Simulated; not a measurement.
Given:

Nd2HgS4:
```yaml
crystal:
  lattice:
    - [0.00000, 5.77103, 5.77103]
    - [5.77103, 0.00000, 5.77103]
    - [5.77103, 5.77103, 0.00000]
  atoms:
    - { symbol: Nd, position: [0.62500, 0.12500, 0.62500], spin: 3.1 }
    - { symbol: Nd, position: [0.62500, 0.62500, 0.62500], spin: 3.1 }
    - { symbol: Nd, position: [0.12500, 0.62500, 0.62500], spin: 3.1 }
    - { symbol: Nd, position: [0.62500, 0.62500, 0.12500], spin: 3.1 }
    - { symbol: Hg, position: [0.25000, 0.25000, 0.25000] }
    - { symbol: Hg, position: [0.00000, 0.00000, 0.00000] }
    - { symbol: S, position: [0.86918, 0.86918, 0.86918], spin: -0.1 }
    - { symbol: S, position: [0.85753, 0.38082, 0.38082], spin: -0.1 }
    - { symbol: S, position: [0.86918, 0.86918, 0.39247], spin: -0.1 }
    - { symbol: S, position: [0.38082, 0.85753, 0.38082], spin: -0.1 }
    - { symbol: S, position: [0.39247, 0.86918, 0.86918], spin: -0.1 }
    - { symbol: S, position: [0.38082, 0.38082, 0.38082], spin: -0.1 }
    - { symbol: S, position: [0.86918, 0.39247, 0.86918], spin: -0.1 }
    - { symbol: S, position: [0.38082, 0.38082, 0.85753], spin: -0.1 }
```

This is the r²SCAN-relaxed structure.

Task: All from the unnamed program at the r²SCAN level (PAW), unless another level is named. Predict the band gap.

Result: 0.83 eV (smallest direct gap 0.84 eV).

Task: And the electron effective mass?

Result: 0.17 mₑ (isotropic).

Task: Predict the valence-band maximum.

Result: at L.

Task: And the weight of the conduction-edge state by species (Voronoi cells)?

Result: S 36 %, Hg 32 %, Nd 31 %.

Task: What about the conduction-band minimum?

Result: at Γ.

Task: Give the weight of the valence-edge state by species (Voronoi cells).

Result: Nd 61 %, S 37 %, Hg 3 %.

Space group Fd-3m (spinel). The start of the workflow was typed in or built on a structure type; neither database checked (COD, Materials Project) lists it. Whether it is the stable phase at ambient conditions was not checked. The cell was relaxed with r²SCAN under the symmetry of its start; its stability against distortions is not shown here. Spin order of the final state: ferromagnetic, chosen from 2 collinear starts compared on coarse meshes (ties went to the first, and starts can fall back to one state), not a proven ground state. Caveat: open 4f shells can settle in a state that is not the lowest. Other orbital occupations within this spin state were not tried. No Hubbard U is applied. Spin–orbit coupling is left out wherever it is not named.

Potentials: the later of the program's two PAW sets.
